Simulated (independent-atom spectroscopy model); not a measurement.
Neutron scattering length density of BrNO

Material: BrNO, density 2.741 g/cm³ (from a DFT-relaxed cell). Computed from tabulated neutron scattering lengths and cross sections; absorption goes as the wavelength, and magnetic scattering is left out.

Input settings:

```yaml
task: "neutron"
elements: ["Br", "N", "O"]
counts: [1, 1, 1]
density: 2.741   # g/cm^3
wavelength: 1.798   # A
hydrogen: "none present"
```

Wavelength 1.798 Å.

- Scattering length density: 3.30 × 10⁻⁶ Å⁻²
- Critical q: 0.0129 Å⁻¹
- Absorption coefficient: 0.132 cm⁻¹
- Incoherent coefficient: 0.00901 cm⁻¹
- N × coherent cross section (no crystal structure): 0.316 cm⁻¹
- 1/e length, absorption and incoherent: 70.8 mm
- X-ray scattering length density at Cu Kα (rₑNΣf₁, Henke): 20.9 × 10⁻⁶ Å⁻²
